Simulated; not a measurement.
MoS₂:
```
MoS2
1.0
    3.19451     0.00000     0.00000
   -1.59726     2.76653     0.00000
    0.00000     0.00000     6.92320
Mo S
1 2
Direct
  0.00000   0.00000   0.00000
  0.33333   0.66667   0.22862
  0.66667   0.33333   0.77138
```

This is the PBE-relaxed structure.

Q: All from plane-wave PAW PBE, unless another level is named. Give the electronic character.

A: metallic (no gap).

Q: Next, the formation energy from the elements (no fitted shifts)?

A: -0.61 eV/atom.

Q: Predict the density of states at the Fermi level.

A: 0.43 states/eV per atom (mean over ±0.08 eV).

Space group P-3m1 (CdI2 type). The cell is a constructed one: a structure type filled with these elements; the Crystallography Open Database copy checked does not list it. It is not the phase usual at ambient conditions (space group No. 160, 194). Symmetry was held in the PBE relaxation; whether a distortion lowers the energy is not shown. The run is not spin-polarised. A crystal of weakly bound layers computed without a dispersion correction: the cell and the soft elastic constants depend strongly on that. The references are the lowest solids computed at this level, not always the standard phases. Spin–orbit coupling is left out wherever it is not named.

Potentials: the later of the program's two PAW sets.
